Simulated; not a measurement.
## Stress against strain in NbCd$_{3}$

```yaml
crystal:
  lattice:
    - [4.21500, 0.00000, 0.00000]
    - [0.00000, 4.21500, 0.00000]
    - [0.00000, 0.00000, 4.21500]
  atoms:
    - { symbol: Nb, position: [0.00000, 0.00000, 0.00000] }
    - { symbol: Cd, position: [0.00000, 0.50000, 0.50000] }
    - { symbol: Cd, position: [0.50000, 0.00000, 0.50000] }
    - { symbol: Cd, position: [0.50000, 0.50000, 0.00000] }
```

Atom numbers follow the list: Nb1, Cd2, Cd3, Cd4.

The conventional cell has a = 4.215 Å, b = 4.215 Å, c = 4.215 Å, α = 90.00°, β = 90.00°, γ = 90.00°. Nb (atom 1) has 12 Cd at 2.98 Å as nearest neighbours. Around Cd (atom 2) lie 4 Nb at 2.98 Å and 8 Cd at 2.98 Å.

The cell comes from COD entry 2310296, which wasn't checked; take it as a given geometry.

Spin polarisation is left out, and whether a magnetic state lies lower isn't shown here.

Computed with an electronic-structure code, DFT, LDA, all-electron LAPW, scalar-relativistic.

The runs use a Γ-centred 9×9×9 k mesh, Fermi–Dirac smearing of 0.08 eV, basis error target 0.5 meV/atom, no spin polarisation.

The strain is applied along the Cartesian axes of the cell as listed (the other components stay zero). Fractional coordinates are held (clamped ions).

σ is the change of stress from the unstrained cell, whose pressure is -2.53 GPa (positive in compression); in σ tension is positive, so slopes are stress–strain coefficients at that pressure. In a metal the k mesh adds noise.

Only quantities that a quadratic follows smoothly over the whole series are listed; rougher ones are left out.

```tsv
εzz	σzz (GPa)	σxx (GPa)
-0.0200	-3.37	-1.87
-0.0100	-1.63	-0.90
0.0000	0.00	0.00
0.0200	3.03	1.57
```

(1) Fit the series and read off the stiffness at zero strain.

(2) One run, at εzz = 0.0100, is withheld. Predict its row.

Answers

(1) Least-squares fits y = p0 + p1 x + p2 x² to the rows give σzz (GPa): p1 = 160, p2 = -440; σxx (GPa): p1 = 86, p2 = -370. So C11 = 160 GPa and C12 = 86 GPa, which gives B = (C11 + 2 C12)/3 = 111 GPa.

(2) The fits give 1.56, 0.82; the run gave 1.55, 0.82.

Cost: 5 timed runs behind this (inputs of 4 atoms) took 2.3 to 2.7 min of wall time each (median 2.5 min), on one thread of Arm Neoverse V1. Launch command: `dft run input.yaml --threads 1 --pin off --max-ram 4096MiB --backend cpu --events-out ev --progress --plain --runs-dir out`. The hosts were shared, and the program was a development build.
